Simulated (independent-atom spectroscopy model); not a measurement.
**X-ray reflectivity of Ta / BN / La₂O₃ / MoSe₂ / InP**

Calculated: specular X-ray reflectivity by Parratt recursion with Névot-Croce roughness and Henke factors; no beam divergence or background; θ is the grazing angle of incidence, not 2θ. Photon energy 17479.3 eV; layers from the top.

```csv
layer,density (g/cm³),thickness (nm),roughness of its top (nm)
Ta,16.02,8.51,0.66
BN,2.07,16.4,0.34
La₂O₃,6.49,38.5,0.81
MoSe₂,5.95,40.4,0.94
InP,4.81,substrate,0.33
```

(θ (°), log₁₀ R): (0.060, -0.02), (0.070, -0.03), (0.080, -0.03), (0.090, -0.03), (0.100, -0.04), (0.110, -0.05), (0.120, -0.06), (0.130, -0.05), (0.140, -0.06), (0.150, -0.07), (0.160, -0.09), (0.170, -0.11), (0.180, -0.13), (0.190, -0.14), (0.200, -0.16), (0.210, -0.17), (0.220, -0.21), (0.230, -0.25), (0.240, -0.32), (0.250, -0.42), (0.260, -0.52), (0.270, -0.65), (0.280, -0.77), (0.290, -0.89), (0.300, -1.12), (0.310, -1.37), (0.320, -1.88), (0.330, -2.76), (0.340, -2.75), (0.350, -2.28), (0.360, -1.97), (0.370, -1.88), (0.380, -1.89), (0.390, -1.83), (0.400, -1.82), (0.410, -1.74), (0.420, -1.75), (0.430, -1.70), (0.440, -1.80), (0.450, -1.86), (0.460, -2.04), (0.470, -2.18), (0.480, -2.47), (0.490, -2.60), (0.500, -2.90), (0.510, -3.06), (0.520, -3.47), (0.530, -3.80), (0.540, -4.64), (0.550, -3.67)

The reflectivity stays below one half from 0.24° on. Away from its ends the grid shows 2 minima deeper than 0.02 in log₁₀ R, and log₁₀ R is -3.7 at 0.55°. Above the critical angle this step would barely resolve the fastest fringes.
